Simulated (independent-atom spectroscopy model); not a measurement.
Ion backscattering of PrAu₂

Material: PrAu₂, density 13.219 g/cm³ (from a cell in the Crystallography Open Database). Simulated ion backscattering from a thin film (Rutherford cross sections with L'Ecuyer screening, mean atomic weights, no energy loss or resonances); ideal resolution, and atoms about as light as the ion give no peak.

Input settings:

```yaml
task: "rbs"
elements: ["Pr", "Au"]
counts: [1, 2]
density: 13.219   # g/cm^3
ion: "H"
ion_energy: 0.1   # MeV
scattering_angle: 150   # deg
```

Conditions: 0.1 MeV ¹H ions, scattering angle 150°.

```tsv
energy (keV)	assignment	relative intensity	kinematic factor	cross section (b/sr)
97.4	Pr	29.7	0.9737	459
98.1	Au	100.0	0.9811	774
```

Question: How do the shares of the listed intensity compare with the atomic fractions?

Answer: Au: 77.1 % of the intensity, 66.7 % of the atoms; Pr: 22.9 % of the intensity, 33.3 % of the atoms. The Rutherford cross section grows roughly as Z².
